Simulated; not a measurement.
Input:

Input:
```yaml
crystal:
  lattice:
    - [1.5143389574, -2.177086071, 0.0]
    - [1.5143389574, 2.177086071, 0.0]
    - [0.0, 0.0, 4.226161554]
  atoms:
    - { symbol: V, position: [0.5, 0.5, 0.5] }
    - { symbol: Re, position: [0.0, 0.0, 0.0] }
kpoints:
  mp_grid: { grid: [16, 16, 10] }
hamiltonian:
  xc: r2scan
  pseudopotentials: { kind: paw }
scf:
  occupations: { method: gaussian, width: 0.1 }
relax:
  f_tol: 0.01
  max_steps: 60
  cell: { stress_tol: 0.015 }
output: { eigenvalues: true }
```

Output (shortened):

```
Pseudopotential: V, paw, valence charge 13
Pseudopotential: Re, paw, valence charge 15
Functional definition: r2SCAN
Crystal: 2 atoms, lattice volume = 27.866 Å³
Basis set: ecut = 500 eV, 705 PW (Γ), exchange–correlation on 80×80×128 points (64 copies of the dense FFT grid, shifted against one another)
Bands: 18, of which v1, the nominal top of the filled ones, is band 14 counted from 1 (13 counted from 0)
Symmetry: 8 space group operations
Space group: Cmmm (ITA 65), of the structure as read, at distance tolerance 3.0e-5 Å
k-points: 438 of 2560
SCF iter   1: F=—  HF=-13798.536940 eV  |F-HF|=—  |Δ(HF+E_count)|=         —  Δρ=2.42e-2  dr2=2.12e-1  dr2_τ=1.34e-1  ethr=1.77e-3  ⟨swp⟩=5.0  Hψ=34190  notcnv=0
preconditioner: auto → none
SCF iter   2: F=—  HF=-13798.571857 eV  |F-HF|=—  |Δ(HF+E_count)|=   3.49e-2  Δρ=1.74e-2  dr2=1.43e-1  dr2_τ=1.76e-2  ethr=7.58e-4  ⟨swp⟩=2.3  Hψ=14461  notcnv=0  defer=45
SCF iter   3: F=—  HF=-13798.561616 eV  |F-HF|=—  |Δ(HF+E_count)|=   1.02e-2  Δρ=4.37e-3  dr2=5.11e-3  dr2_τ=7.13e-4  ethr=5.09e-4  ⟨swp⟩=2.2  Hψ=10870  notcnv=0  defer=45
SCF iter   4: F=—  HF=-13798.562090 eV  |F-HF|=—  |Δ(HF+E_count)|=   4.73e-4  Δρ=2.92e-3  dr2=2.87e-3  dr2_τ=2.67e-4  ethr=1.83e-5  ⟨swp⟩=2.0  Hψ=10020  notcnv=0  defer=45
SCF iter   5: F=—  HF=-13798.562203 eV  |F-HF|=—  |Δ(HF+E_count)|=   1.13e-4  Δρ=1.39e-3  dr2=5.91e-4  dr2_τ=2.95e-5  ethr=1.02e-5  ⟨swp⟩=1.0  Hψ=7968  notcnv=0  defer=45
SCF iter   6: F=—  HF=-13798.562238 eV  |F-HF|=—  |Δ(HF+E_count)|=   3.50e-5  Δρ=3.07e-4  dr2=2.70e-5  dr2_τ=1.29e-6  ethr=2.11e-6  ⟨swp⟩=1.3  Hψ=8032  notcnv=0  defer=45
SCF iter   7: F=—  HF=-13798.562241 eV  |F-HF|=—  |Δ(HF+E_count)|=   2.49e-6  Δρ=3.57e-5  dr2=2.17e-7  dr2_τ=2.27e-8  ethr=9.63e-8  ⟨swp⟩=1.4  Hψ=8274  notcnv=0  defer=45
SCF iter   8: F=-13798.562241 eV  HF=-13798.562241 eV  |F-HF|=2.44e-8  |Δ(HF+E_count)|=   8.68e-8  Δρ=1.01e-5  dr2=3.14e-8  dr2_τ=1.12e-9  ethr=3.57e-10  ⟨swp⟩=5.1  Hψ=28228  notcnv=0
SCF 1 converged in 8 iterations: F = -13798.562241 eV  dr2 = 3.14e-8
relax step   1: F+E_penalty+E_count = -13798.56224063 eV  Δ(F+E_penalty+E_count) = +0.000e0 eV  max|allowed force component| = 0.0 eV/Å  Δτ_max = 0.0000 Å  P = -0.085 GPa  Ω = 27.866 Å³  (8 SCF iters, dr2 threshold 1.00e-7 eV, accepted)
Crystal: 2 atoms, lattice volume = 27.854 Å³
iter 1 solved again at ethr=1.46e-7 eV; its pass at ethr=3.10e-3 eV (dr2=4.09e-5 eV) is discarded
SCF iter   1: F=—  HF=-13798.562149 eV  |F-HF|=—  |Δ(HF+E_count)|=         —  Δρ=4.46e-4  dr2=4.65e-5  dr2_τ=2.31e-4  ethr=1.46e-7  ⟨swp⟩=2.4  Hψ=42937  notcnv=0
preconditioner: auto → none
SCF iter   2: F=—  HF=-13798.562321 eV  |F-HF|=—  |Δ(HF+E_count)|=   1.71e-4  Δρ=7.19e-4  dr2=2.78e-4  dr2_τ=1.46e-5  ethr=1.46e-7  ⟨swp⟩=2.0  Hψ=13546  notcnv=0  recentre
SCF iter   3: F=—  HF=-13798.562299 eV  |F-HF|=—  |Δ(HF+E_count)|=   2.14e-5  Δρ=3.60e-4  dr2=4.79e-5  dr2_τ=2.15e-6  ethr=1.46e-7  ⟨swp⟩=2.0  Hψ=10554  notcnv=0
SCF iter   4: F=—  HF=-13798.562297 eV  |F-HF|=—  |Δ(HF+E_count)|=   2.18e-6  Δρ=1.29e-4  dr2=1.44e-6  dr2_τ=2.01e-7  ethr=1.46e-7  ⟨swp⟩=1.6  Hψ=8335  notcnv=0
SCF iter   5: F=-13798.562298 eV  HF=-13798.562298 eV  |F-HF|=6.58e-8  |Δ(HF+E_count)|=   1.04e-6  Δρ=2.91e-5  dr2=1.61e-7  dr2_τ=1.34e-8  ethr=7.14e-10  ⟨swp⟩=3.0  Hψ=30919  notcnv=0
SCF 2 converged in 5 iterations: F = -13798.562298 eV  dr2 = 1.61e-7
relax step   2: F+E_penalty+E_count = -13798.56229808 eV  Δ(F+E_penalty+E_count) = -5.745e-5 eV  max|allowed force component| = 0.0 eV/Å  Δτ_max = 0.0000 Å  P = +0.039 GPa  Ω = 27.854 Å³  energy of the carried Pulay correction = +4.042e-6 eV  (5 SCF iters, …
Crystal: 2 atoms, lattice volume = 27.856 Å³
iter 1 solved again at ethr=1.11e-8 eV; its pass at ethr=3.10e-3 eV (dr2=3.11e-6 eV) is discarded
SCF iter   1: F=—  HF=-13798.562299 eV  |F-HF|=—  |Δ(HF+E_count)|=         —  Δρ=1.64e-4  dr2=3.70e-6  dr2_τ=4.18e-5  ethr=1.11e-8  ⟨swp⟩=3.1  Hψ=45953  notcnv=0
preconditioner: auto → none
SCF iter   2: F=—  HF=-13798.562327 eV  |F-HF|=—  |Δ(HF+E_count)|=   2.79e-5  Δρ=8.81e-5  dr2=1.91e-6  dr2_τ=2.11e-7  ethr=1.11e-8  ⟨swp⟩=2.0  Hψ=13694  notcnv=0
SCF iter   3: F=—  HF=-13798.562328 eV  |F-HF|=—  |Δ(HF+E_count)|=   1.40e-6  Δρ=1.65e-4  dr2=1.46e-5  dr2_τ=7.39e-7  ethr=6.84e-9  ⟨swp⟩=2.0  Hψ=10643  notcnv=0  recentre
SCF iter   4: F=—  HF=-13798.562327 eV  |F-HF|=—  |Δ(HF+E_count)|=   1.28e-6  Δρ=4.57e-5  dr2=2.60e-7  dr2_τ=2.87e-8  ethr=6.84e-9  ⟨swp⟩=2.0  Hψ=10472  notcnv=0
SCF iter   5: F=-13798.562327 eV  HF=-13798.562327 eV  |F-HF|=9.82e-11  |Δ(HF+E_count)|=   1.25e-7  Δρ=2.83e-6  dr2=1.35e-9  dr2_τ=1.92e-10  ethr=7.14e-10  ⟨swp⟩=4.0  Hψ=24590  notcnv=0
SCF 3 converged in 5 iterations: F = -13798.562327 eV  dr2 = 1.35e-9
relax step   3: F+E_penalty+E_count = -13798.56232680 eV  Δ(F+E_penalty+E_count) = -2.873e-5 eV  max|allowed force component| = 0.0 eV/Å  Δτ_max = 0.0000 Å  P = +0.015 GPa  Ω = 27.856 Å³  energy of the carried Pulay correction = +3.696e-6 eV  (5 SCF iters, …
Crystal: 2 atoms, lattice volume = 27.858 Å³
iter 1 solved again at ethr=2.52e-10 eV; its pass at ethr=3.10e-3 eV (dr2=7.06e-8 eV) is discarded
SCF iter   1: F=—  HF=-13798.562326 eV  |F-HF|=—  |Δ(HF+E_count)|=         —  Δρ=1.37e-5  dr2=7.07e-8  dr2_τ=2.11e-7  ethr=2.52e-10  ⟨swp⟩=2.0  Hψ=42558  notcnv=0
preconditioner: auto → none
SCF iter   2: F=—  HF=-13798.562327 eV  |F-HF|=—  |Δ(HF+E_count)|=   2.41e-7  Δρ=3.77e-5  dr2=8.18e-7  dr2_τ=4.35e-8  ethr=2.52e-10  ⟨swp⟩=2.0  Hψ=13089  notcnv=0  recentre
SCF iter   3: F=—  HF=-13798.562327 eV  |F-HF|=—  |Δ(HF+E_count)|=   7.30e-8  Δρ=7.70e-6  dr2=1.79e-8  dr2_τ=1.03e-9  ethr=2.52e-10  ⟨swp⟩=2.0  Hψ=10577  notcnv=0
SCF iter   4: F=-13798.562327 eV  HF=-13798.562327 eV  |F-HF|=5.42e-10  |Δ(HF+E_count)|=  4.84e-10  Δρ=2.85e-6  dr2=6.50e-10  dr2_τ=1.33e-10  ethr=4.66e-12  ⟨swp⟩=3.1  Hψ=26504  notcnv=0
SCF 4 converged in 4 iterations: F = -13798.562327 eV  dr2 = 6.50e-10
relax step   4: F+E_penalty+E_count = -13798.56232651 eV  Δ(F+E_penalty+E_count) = +2.969e-7 eV  max|allowed force component| = 0.0 eV/Å  Δτ_max = 0.0000 Å  P = -0.001 GPa  Ω = 27.858 Å³  energy of the carried Pulay correction = +3.273e-6 eV  (4 SCF iters, …
Crystal: 2 atoms, lattice volume = 27.858 Å³
iter 1 solved again at ethr=4.48e-8 eV; its pass at ethr=3.10e-3 eV (dr2=1.25e-5 eV) is discarded
SCF iter   1: F=—  HF=-13798.562325 eV  |F-HF|=—  |Δ(HF+E_count)|=         —  Δρ=4.06e-6  dr2=9.57e-10  dr2_τ=3.11e-9  ethr=4.48e-8  ⟨swp⟩=3.3  Hψ=54939  notcnv=0
preconditioner: auto → none
SCF iter   2: F=—  HF=-13798.562324 eV  |F-HF|=—  |Δ(HF+E_count)|=   8.30e-7  Δρ=2.48e-6  dr2=1.27e-9  dr2_τ=1.95e-10  ethr=3.42e-12  ⟨swp⟩=3.1  Hψ=16674  notcnv=0
SCF iter   3: F=—  HF=-13798.562324 eV  |F-HF|=—  |Δ(HF+E_count)|=   1.38e-9  Δρ=5.17e-6  dr2=1.39e-8  dr2_τ=6.84e-10  ethr=3.42e-12  ⟨swp⟩=2.0  Hψ=11588  notcnv=0  recentre
SCF iter   4: F=—  HF=-13798.562324 eV  |F-HF|=—  |Δ(HF+E_count)|=   1.11e-9  Δρ=3.06e-7  dr2=7.47e-12  dr2_τ=2.29e-11  ethr=3.42e-12  ⟨swp⟩=2.0  Hψ=10574  notcnv=0
SCF iter   5: F=—  HF=-13798.562324 eV  |F-HF|=—  |Δ(HF+E_count)|=  1.27e-11  Δρ=1.85e-7  dr2=3.24e-12  dr2_τ=1.60e-12  ethr=1.00e-12  ⟨swp⟩=5.0  Hψ=30030  notcnv=0
SCF iter   6: F=-13798.562324 eV  HF=-13798.562324 eV  |F-HF|=3.64e-12  |Δ(HF+E_count)|=    0.00e0  Δρ=1.58e-8  dr2=4.33e-14  dr2_τ=1.72e-14  ethr=1.00e-12  ⟨swp⟩=4.4  Hψ=28345  notcnv=0
SCF 5 converged in 6 iterations: F = -13798.562324 eV  dr2 = 4.33e-14
relax step   5: F+E_penalty+E_count = -13798.56232397 eV  Δ(F+E_penalty+E_count) = +2.534e-6 eV  max|allowed force component| = 0.0 eV/Å  Δτ_max = 0.0000 Å  P = -0.001 GPa  Ω = 27.858 Å³  stress off target by 3.26e-3 GPa  SCF on the basis re-selected at this …
basis re-selected at this cell: Δ(F+E_penalty+E_count) = +2.534e-6 eV, ΔP =  0.000 GPa vs the last step
the relaxation is at rest under the 8 symmetry operations that the run kept from its start: a minimum is not shown …
SCF converged after 6 iterations
Stability not checked: this state was not tested for a lower state beside it, because too few of the mixer's solves of this state at the end of the SCF gave a …
Free energy (F): -13798.562324 eV
Harris-Foulkes:  -13798.562324 eV  (|F-HF|=3.64e-12)
Internal energy: -13798.557269 eV  (E = F + TS)
E sigma→0 (E₀):  -13798.559797 eV
Entropy (-TS):   -0.005055 eV (-2.527 meV/atom)
Fermi energy:    21.116817 eV
--- Per-component energies (eV) ---
  E_band       = -245.442535
  E_kinetic    = 878.541474
  E_local      = -1633.739358  (includes V_loc(G=0)·N_el)
  E_nonlocal   = 2.138865
  E_hartree    = 674.604649
  E_xc         = -514.394180
  E_vxc        = -526.046179  (∫ρ·V_xc dr)
  E_paw        = -9809.824147  (= ΣΔE_a)
  E_vpaw       = -345.616220  (= ΣTr[D̂ρ^β])
  E_aug_tail   = 0.000144  (compensation charges beyond the density's cutoff)
  E_vtau       = 30.069441  (kinetic-family band-sum trace: ∫τ·v_τ [+ j·A + Jᵃ·Aᵃ] dr)
  E_ewald      = -3395.148065
  E_core_change = -0.736652  (= ΣΔE_core)
  E_smearing   = -0.005055  (= −TS)
  E_closure    = 0.000000  (closes the sum)
  Σ components = -13798.562324   (vs F -13798.562324, Δ=0.00e0)
  [band-id]    e_kinetic+e_local+e_nonlocal+2·e_hartree+e_vxc+e_vpaw+e_augmentation_tail+e_vtau = -245.442534   (vs E_band -245.442535, Δ=1.51e-6)
--- Forces (eV/Å), atoms counted from 1 ---
  atom   1  V      0.00000000     0.00000000     0.00000000
  atom   2  Re     0.00000000     0.00000000     0.00000000
  max |Σ_I F_I| component: 0.0 eV/Å
--- Stress (GPa, compression-positive) ---
       -0.001485       0.000000       0.000000
        0.000000       0.000986       0.000000
        0.000000       0.000000      -0.003262
  P = ⅓ Tr σ = -0.0013 GPa (-0.013 kbar)
--- Band table (eV; the first three rows and the last of 438) ---
  k-point 0: bands = ["-61.1265", "-45.8330", "-22.4675", "-22.0047", "-21.7779", "-18.5043", "-18.2327", "-18.1038", "11.4495", "15.2095", "17.1435", "19.6242", "19.8867", "20.6413", "22.0231", "22.6019", "22.9544", "22.9935"]
  k-point 1: bands = ["-61.1265", "-45.8332", "-22.4599", "-22.0039", "-21.7779", "-18.5157", "-18.2342", "-18.1037", "11.5508", "15.2525", "17.1676", "19.7281", "19.8981", "20.5968", "21.6387", "22.5946", "22.9382", "22.9493"]
  k-point 2: bands = ["-61.1264", "-45.8337", "-22.4396", "-22.0017", "-21.7778", "-18.5455", "-18.2381", "-18.1037", "11.8353", "15.3687", "17.2334", "19.8873", "20.0358", "20.4781", "20.8687", "22.3829", "22.8254", "22.9380"]
  k-point 437: bands = ["-60.9891", "-45.7005", "-22.9920", "-22.4746", "-22.1712", "-18.7607", "-18.5033", "-18.4994", "15.0504", "16.3826", "18.2820", "18.6818", "19.6388", "20.9111", "21.0023", "21.7051", "24.2289", "25.8127"]
--- Relaxed structure (4 steps of the walk, 4 accepted, 1 SCFs on fresh bases) ---
  F+E_penalty+E_count = -13798.56232397 eV   max|allowed force component| = 0.0 eV/Å   (the final SCF, on the basis selected at the relaxed cell)
  cell:  # Å, volume = 27.8577 Å³
    - [1.5135485728847877, -2.180031044087496, 0.0]
    - [1.5135485728847877, 2.180031044087496, 0.0]
    - [0.0, 0.0, 4.221400053251074]
  atoms:
    - { symbol: V, position: [0.5, 0.5, 0.49999999999999994] }
    - { symbol: Re, position: [0.0, 0.0, 7.074749280333369e-74] }
```

Cost: around 90 core-seconds (rough) on shared cores.

The first step of the workflow began from a Materials Project structure, measured or hypothetical; the Crystallography Open Database copy checked does not list it. With V and Re taken as one species the cell is a slightly strained body-centred cubic one (close to Im-3m, but not exactly cubic), so it may be an ordered model of a mixed-site phase. Whether it is the stable phase at ambient conditions was not checked. Symmetry was held in the r²SCAN relaxation; whether a distortion lowers the energy is not shown. The run is not spin-polarised. Spin–orbit coupling is left out wherever it is not named.

Potentials: the later of the program's two PAW sets.

The program is a plane-wave DFT code.
